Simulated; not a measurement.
A run. Input:

Input:
```yaml
crystal:
  lattice:
    - [0.0, 2.7873895967, 2.7873895967]
    - [2.7873895967, 0.0, 2.7873895967]
    - [2.7873895967, 2.7873895967, 0.0]
  atoms:
    - { symbol: Ta, position: [0.0, 0.0, 0.0] }
    - { symbol: Zr, position: [0.5, 0.5, 0.5] }
kpoints:
  mp_grid: { grid: [13, 13, 13] }
hamiltonian:
  xc: pbesol
  pseudopotentials: { paw: { folder: ./paw }, kind: paw }
scf:
  occupations: { method: fermi_dirac, width: 0.1 }
phonons:
  method: dfpt
  response_accuracy: low
  eigenvectors: true
  rigid_motions: translations
```

Output (shortened):

```
Pseudopotential: Ta, paw, valence charge 13
Pseudopotential: Zr, paw, valence charge 12
Functional definition: PBEsol
Crystal: 2 atoms, lattice volume = 43.313 Å³
Basis set: ecut = 420 eV, 869 PW (Γ), exchange–correlation on 54×54×54 points (8 copies of the dense FFT grid, shifted against one another)
Bands: 17, of which v1, the nominal top of the filled ones, is band 13 counted from 1 (12 counted from 0)
Symmetry: 48 space group operations
k-points: 196 of 2197 (irreducible under 8 space group operations, time reversal used)
SCF iter   1: F=—  HF=-13933.985230 eV  |F-HF|=—  |Δ(HF+E_count)|=         —  Δρ=4.11e-2  dr2=9.51e-1  ethr=3.10e-3  ⟨swp⟩=5.0  Hψ=13942  notcnv=0
preconditioner: auto → Kerker (q_TF=auto, 2.489 Å⁻¹)
SCF iter   2: F=—  HF=-13933.796413 eV  |F-HF|=—  |Δ(HF+E_count)|=   1.89e-1  Δρ=1.89e-2  dr2=1.01e-1  ethr=3.10e-3  ⟨swp⟩=2.0  Hψ=5560  notcnv=0
SCF iter   3: F=—  HF=-13933.777031 eV  |F-HF|=—  |Δ(HF+E_count)|=   1.94e-2  Δρ=6.93e-3  dr2=1.03e-2  ethr=4.03e-4  ⟨swp⟩=2.4  Hψ=5377  notcnv=0
SCF iter   4: F=—  HF=-13933.776550 eV  |F-HF|=—  |Δ(HF+E_count)|=   4.81e-4  Δρ=8.02e-4  dr2=1.36e-4  ethr=4.12e-5  ⟨swp⟩=2.0  Hψ=5828  notcnv=0
SCF iter   5: F=—  HF=-13933.776578 eV  |F-HF|=—  |Δ(HF+E_count)|=   2.80e-5  Δρ=9.47e-5  dr2=2.60e-6  ethr=5.43e-7  ⟨swp⟩=2.0  Hψ=5593  notcnv=0
SCF iter   6: F=—  HF=-13933.776576 eV  |F-HF|=—  |Δ(HF+E_count)|=   2.10e-6  Δρ=1.53e-5  dr2=1.19e-7  ethr=1.04e-8  ⟨swp⟩=2.1  Hψ=4436  notcnv=0
SCF iter   7: F=—  HF=-13933.776576 eV  |F-HF|=—  |Δ(HF+E_count)|=   1.90e-8  Δρ=3.97e-6  dr2=9.50e-9  ethr=4.76e-10  ⟨swp⟩=2.3  Hψ=4706  notcnv=0
SCF iter   8: F=—  HF=-13933.776576 eV  |F-HF|=—  |Δ(HF+E_count)|=   1.20e-9  Δρ=7.09e-7  dr2=3.36e-10  ethr=3.80e-11  ⟨swp⟩=2.0  Hψ=4241  notcnv=0
SCF iter   9: F=-13933.776576 eV  HF=-13933.776576 eV  |F-HF|=5.46e-12  |Δ(HF+E_count)|=  4.37e-11  Δρ=6.88e-8  dr2=1.12e-12  ethr=1.00e-12  ⟨swp⟩=4.2  Hψ=15464  notcnv=0
SCF 1 converged in 9 iterations: F = -13933.776576 eV  dr2 = 1.12e-12
DFPT response loops at Γ: preconditioner auto → Kerker (q_TF=auto, 2.489 Å⁻¹) (partly filled bands, converged f_vac=0.000) …
SCF converged after 9 iterations
Free energy (F): -13933.776576 eV
Harris-Foulkes:  -13933.776576 eV  (|F-HF|=5.46e-12)
Internal energy: -13933.669364 eV  (E = F + TS)
E sigma→0 (E₀):  -13933.722970 eV
Entropy (-TS):   -0.107212 eV (-53.606 meV/atom)
Fermi energy:    14.696615 eV
--- Per-component energies (eV) ---
  E_band       = -238.747175
  E_kinetic    = 712.709641
  E_local      = -1316.042332  (includes V_loc(G=0)·N_el)
  E_nonlocal   = 69.813266
  E_hartree    = 455.257900
  E_xc         = -471.909438
  E_vxc        = -415.225212  (∫ρ·V_xc dr)
  E_paw        = -11091.391327  (= ΣΔE_a)
  E_vpaw       = -200.518417  (= ΣTr[D̂ρ^β])
  E_aug_tail   = 0.000070  (compensation charges beyond the density's cutoff)
  E_ewald      = -2292.486578
  E_core_change = 0.379434  (= ΣΔE_core)
  E_smearing   = -0.107212  (= −TS)
  E_closure    = 0.000000  (closes the sum)
  Σ components = -13933.776576   (vs F -13933.776576, Δ=0.00e0)
  [band-id]    e_kinetic+e_local+e_nonlocal+2·e_hartree+e_vxc+e_vpaw+e_augmentation_tail = -238.747185   (vs E_band -238.747175, Δ=-9.79e-6)
--- Band table (eV; the first three rows and the last of 196) ---
  k-point 0: bands = ["-52.7603", "-33.1152", "-19.2969", "-19.2969", "-19.2969", "-11.2000", "-11.2000", "-11.2000", "8.5232", "12.5093", "12.5093", "12.6959", "12.6959", "12.6959", "20.8930", "20.8930", "20.8930"]
  k-point 1: bands = ["-52.7602", "-33.1151", "-19.2978", "-19.2967", "-19.2967", "-11.2117", "-11.2051", "-11.2051", "8.6539", "12.5957", "12.5957", "12.6795", "12.7820", "12.7820", "20.6727", "20.7536", "20.7536"]
  k-point 2: bands = ["-52.7599", "-33.1148", "-19.3003", "-19.2960", "-19.2960", "-11.2438", "-11.2192", "-11.2192", "9.0367", "12.6469", "12.8520", "12.8520", "13.0373", "13.0373", "20.0758", "20.3405", "20.3405"]
  k-point 195: bands = ["-52.7578", "-33.1070", "-19.3565", "-19.3527", "-19.2974", "-11.3165", "-11.2536", "-11.2448", "12.3727", "12.5236", "12.9239", "13.5143", "15.3337", "16.2166", "17.0031", "17.9812", "18.5010"]
--- Phonons (Γ-DFPT): 2 representative perturbations + reference, on 196 of 2197 k-points (Σ response iterations 5) ---
  ASR residual: 8.476e-4 → 0.000e0 eV/Å²; symmetrization residual: 4.215e-6 eV/Å²
  ASR residual per site (eV/Å²): 8.48e-4 5.08e-5
  Γ frequencies (cm⁻¹): 0.00 0.00 0.00 206.01 206.01 206.01
  non-analytic LO–TO correction: not included (Born effective charges unavailable; polar crystals: no LO–TO splitting at Γ)
```

Cost: very roughly 30 core-seconds on shared cores.

Space group Fm-3m (rock salt). The start of the workflow was typed in or built on a structure type; neither database checked (COD, Materials Project) lists it. Its standing as an ambient phase is unchecked. The PBEsol relaxation kept the symmetry of its start. At this level the phase is mechanically unstable. The run is not spin-polarised. Its formation energy is positive at this level, so the cell may be metastable or incomplete. As this level gives no gap, phonon frequencies hold no LO–TO term and depend on the k-mesh and smearing (Fermi–Dirac, 0.1 eV here). Scalar-relativistic: spin–orbit coupling is off unless named, which matters more the heavier the elements.

Potentials: the earlier of the program's two PAW sets. The files were generated under PBE; for other functionals the program regenerates the frozen cores, and for LDA and PBEsol the local potential too.

The program is a plane-wave DFT code.
